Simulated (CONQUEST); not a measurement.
CONQUEST run on Ag (Fm-3m, 4 atoms in the cell; from Materials Project mp-124, changed as shown): self-consistent single point.

Computed with CONQUEST with PBE, numerical atomic orbitals double-zeta with polarisation (the shipped basis), PseudoDojo norm-conserving potentials made for PBE.

The change in words: lattice scaled by 0.98. Reference geometry (Fm-3m):
```yaml
crystal:
  lattice:
    - [4.13104, 0.00000, 0.00000]
    - [0.00000, 4.13104, 0.00000]
    - [0.00000, 0.00000, 4.13104]
  atoms:
    - { symbol: Ag, position: [0.00000, 0.00000, 0.00000] }
    - { symbol: Ag, position: [0.00000, 0.50000, 0.50000] }
    - { symbol: Ag, position: [0.50000, 0.00000, 0.50000] }
    - { symbol: Ag, position: [0.50000, 0.50000, 0.00000] }
```

Reference input (self-consistent single point, DFT, PBE, numerical atomic orbitals double-zeta with polarisation (the shipped basis), PseudoDojo norm-conserving potentials made for PBE): basis = DZP; Diag.MPMeshX, Y, Z = 8 8 8; potentials = PseudoDojo norm-conserving PBE; Grid.GridCutoff = 175 Ha; DM.SolutionMethod = diagon; Diag.kT = 0.003675 Ha; Diag.GammaCentred = true; minE.SCTolerance = 1.0e-06; SC.MaxIters = 100; SC.LinearMixingFactor = 0.3; SC.KerkerPreCondition = true; SC.KerkerFactor = 0.1 1/bohr. This run's input differs from it in these lines:

```diff
@@ -31,5 +31,5 @@
 # file: input.coords
-     7.806530430      0.000000000      0.000000000
-     0.000000000      7.806530430      0.000000000
-     0.000000000      0.000000000      7.806530430
+     7.650399368      0.000000000      0.000000000
+     0.000000000      7.650399368      0.000000000
+     0.000000000      0.000000000      7.650399368
 4
```

Output (repeated stretches shortened):

```
    new_SC_potl: Starting.  Tolerance:  0.10000E-05

    PulayMixSC: Starting Pulay mixing, A_up =  0.300 A_dn =  0.300
    PulayMixSC: Spin non-polarised calculation.
    PulayMixSC: with Kerker preconditioning, q0 =  0.100
          Harris-Foulkes Energy            :      -620.084548124927096 Ha
          GroundState Energy (E-(1/2)TS)   :      -620.085249790376110 Ha
          Free Energy (E-TS)               :      -620.085951455825125 Ha
          DFT Total Energy                 :      -619.981805018712407 Ha
          Total number of electrons        :        75.999999999996021
   [... lines left out ...]
          Total number of electrons        :        76.000064015787245
    PulayMixSC: Pulay iteration     7 residual:              0.30482E-05
          Harris-Foulkes Energy            :      -620.039123868572233 Ha
          GroundState Energy (E-(1/2)TS)   :      -620.039635919843477 Ha
          Free Energy (E-TS)               :      -620.040147971114720 Ha
          DFT Total Energy                 :      -620.039123868573824 Ha
          Total number of electrons        :        76.000064513550512
    PulayMixSC: Pulay iteration     8 residual:              0.11042E-07
    PulayMixSC: Reached SCF tolerance of  0.11042E-07 after      8 iterations
      | Number of electrons      =        76.000065
      |* band energy as 2Tr[K.H] =       -95.472794729953762 Ha
      |  screened ion-ion energy =      -513.352369940369726 Ha
      |  Ha correction           =         3.887098122004167 Ha
      |  XC correction           =       -15.101057150744341 Ha
      | GS Energy as E-(1/2)TS   =      -620.039635919843477 Ha
      | Free Energy as E-TS      =      -620.040147971114720 Ha
      |* Harris-Foulkes energy   =      -620.039123868572233 Ha
      |* DFT total energy        =      -620.039123868573824 Ha
      |  estimated accuracy      =         0.000000000001592 Ha

    force: Forces on atoms (Ha/a0)
    force:  Atom   X              Y              Z
   [... lines left out ...]
    force: Maximum force :        0.00000000(Ha/a0) on atom         4 in z direction
   [... lines left out ...]
    force: Force Residual:        0.00000000 Ha/a0
    force: Total stress:         -8.71605995     0.00000000     0.00000000 GPa
                            -0.00000000    -8.71605995     0.00000000
                             0.00000000     0.00000000    -8.71605995
    force: Average pressure:      8.71605995 GPa

    force: Finished force
    get_E_and_F: Change in energy during last step of electronic optimisation:  0.74141E-06
```

The run converged in 8 iterations. CONQUEST prints the stress tensor with tension positive. Against the reference run the free energy goes up by 35.6 meV/atom and the pressure goes from 2.35 to 8.72 GPa.

The program uses no crystal symmetry, so grid and mesh can part values that symmetry would make equal. The atom-centred basis is finite, which shifts total energies and pressures against plane waves. The structure comes from a collection of computed structures, made at another level of theory; the collection holds predicted forms beside known ones. Its lattice was then scaled.

Cost on one core: about 2.2 core-minutes (a rough figure).
